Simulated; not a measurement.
**CdS — quadrupolar parameters**

The cell is a computed structure from the Materials Project (it need not be an observed phase), whose atoms a relaxation with r2SCAN at fixed cell left in place.

```xyz
4
Lattice="4.1688 0.0000 0.0000 -2.0844 3.6103 0.0000 0.0000 0.0000 6.7796" Properties=species:S:1:pos:R:3 pbc="T T T"
Cd    2.0844    1.2034    3.3913
Cd    0.0000    2.4069    0.0015
S     2.0844    1.2034    5.9442
S     0.0000    2.4069    2.5544
```

Atoms are numbered from 1 in the order listed; like atoms form one site, named after its first atom.

The numbers come from a DFT calculation (r2SCAN, plane waves and PAW, scalar-relativistic, 500 eV cutoff, Γ-centred 9×9×5 k-points, Fermi–Dirac smearing 0.01 eV).

Conventions: |V_zz| ≥ |V_yy| ≥ |V_xx|, η = (V_xx − V_yy)/V_zz, C_Q = eQV_zz/h.

³³S: I = 3/2, Q = -69.40 mb. Q values from Pyykkö, Mol. Phys. 116, 1328 (2018).

Question: Give the quadrupolar parameters of the distinct sites.

Answer: 

```tsv
site	atoms (order as listed)	first shell	V_xx, V_yy, V_zz (10²¹ V/m²)	η	C_Q (MHz)
Cd	1, 2	4 S at 2.55 Å	-0.14, -0.14, 0.29	0.00	–
S	3, 4	4 Cd at 2.55 Å	-0.005, -0.005, 0.011	0.00	-0.018
```

An axis of threefold or higher order runs through Cd and S, so V_zz lies along it and η is zero.

Cd has no stable isotope with a ground-state quadrupole moment in the table, so no C_Q is given.

Without spin–orbit coupling (the program notes it for Cd) the gradients can shift by some per cent, and by up to a factor of two, as the program warns.

Time and hardware: the run behind this (4 atoms in its input) took 1.7 min of wall time on one thread of Arm Neoverse N1, with a peak memory of 0.63 GiB. Launch command: `dft run input.yaml --threads 1 --pin off --max-ram 3072MiB --backend cpu --events-out ev --progress --plain --runs-dir out`. The host was shared, and the program was a development build.
